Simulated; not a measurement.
**Ac₃Fe (antiAuCu3 structure)**

The computed numbers are results of PBEsol, scalar-relativistic (collinear spin) in a plane-wave PAW code at 600 eV, 6×6×6 k-mesh, Gaussian smearing of 0.05 eV. The datasets are the program's generated set soft_2.

```
CELL_PARAMETERS angstrom
5.11662 0.00000 0.00000
0.00000 5.11662 0.00000
0.00000 0.00000 5.11662
ATOMIC_POSITIONS crystal
Ac 0.00000 0.50000 0.50000
Ac 0.50000 0.50000 0.00000
Ac 0.50000 0.00000 0.50000
Fe 0.00000 0.00000 0.00000
```

The cell came from substitution into a structure type; no database entry of this phase was matched, which doesn't show that none exists.

Magnetic state: ferromagnetic, site spin moments Fe 3.13 μB.

Problem. Which orbitals carry the states at the Fermi level, and how many states are there?

Solution. Within 0.1 eV of it: Fe 3d 46 %, Ac 6d 42 % (shares among the projected shells; no valence p shell of Fe is among them; no valence p shell of Ac is among them). The density of states at the Fermi level is about 8.1 states/eV per cell, averaged over 0.3 eV.

Density of states (tetrahedra, averaged over 0.3 eV; states/eV per cell of 4 atoms; energy in eV from the Fermi level):

| E (eV) | DOS |
| --- | --- |
| -4.90 | 0.0 |
| -4.60 | 0.0 |
| -4.30 | 0.2 |
| -4.00 | 0.3 |
| -3.70 | 0.4 |
| -3.40 | 0.8 |
| -3.10 | 1.7 |
| -2.80 | 7.5 |
| -2.50 | 12.7 |
| -2.20 | 1.2 |
| -1.90 | 3.0 |
| -1.60 | 2.3 |
| -1.30 | 3.5 |
| -1.00 | 5.5 |
| -0.70 | 5.2 |
| -0.40 | 6.3 |
| -0.10 | 7.3 |
| 0.20 | 7.8 |
| 0.50 | 7.6 |
| 0.80 | 5.8 |
| 1.10 | 5.0 |
| 1.40 | 5.6 |
| 1.70 | 5.3 |
| 2.00 | 4.0 |
| 2.30 | 3.9 |
| 2.60 | 3.9 |
| 2.90 | 5.6 |
| 3.20 | 6.2 |
| 3.50 | 6.3 |
| 3.80 | 8.1 |
| 4.10 | 9.6 |
| 4.40 | 13.2 |
| 4.70 | 13.0 |
| 5.00 | 9.9 |

No spin–orbit coupling, a notable omission for heavy elements. The run wasn't fully tested for a lower electronic state. Site moments are of spin, integrated over atomic spheres. Only parallel moments were tried, so the real magnetic order may be another.

The run behind this (4 atoms in its input, 3 SCF iterations) needed 55 s of wall time on 4 threads (processor not recorded). The program was a development build.
